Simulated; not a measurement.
Sc2CTe2:
```xyz
5
Lattice="3.4176 0.0000 0.0000 -1.7088 2.9597 0.0000 0.0000 0.0000 40.0000" Properties=species:S:1:pos:R:3 pbc="T T F"
Te     0.0000     1.9731    16.5009
Sc     1.7088     0.9866    18.7899
C      0.0000     0.0000    20.0000
Sc     0.0000     1.9731    21.2101
Te     1.7088     0.9866    23.4991
```
Free-standing layer in the xy plane with vacuum along z and no interaction between images.

Relaxed with r²SCAN+D4. Special points in fractions of this cell's reciprocal vectors: Γ (0.000, 0.000, 0.000); M (0.500, 0.000, 0.000); K (0.333, 0.333, 0.000).

Task: List the band energies nearest the Fermi level at these points for DFT-r²SCAN+D4 with spin–orbit coupling with PAW potentials.

Result: In eV from the Fermi level; about four levels below and three above (degenerate sets whole), none deeper than 8.9 eV; points with the same levels are listed once.

```
k                    below                above
-  -----------------------  -------------------
Γ  -1.45 -1.45 -1.44 -1.44  1.50 1.50 1.84 1.84
M  -1.66 -1.66 -1.46 -1.46  0.04 0.04 0.19 0.19
K  -1.86 -1.86 -1.43 -1.43  1.86 1.86 2.72 2.72
```

Space group P-3m1 (M2XT2 MXene (fcc sites)-type). The layer was typed in or built on a layer type; whether it exists free-standing was not checked. The r²SCAN+D4 relaxation kept the symmetry of its start; whether a distortion lowers the energy is not shown. No spin polarisation was allowed.

Potentials: the later of the program's two PAW sets.
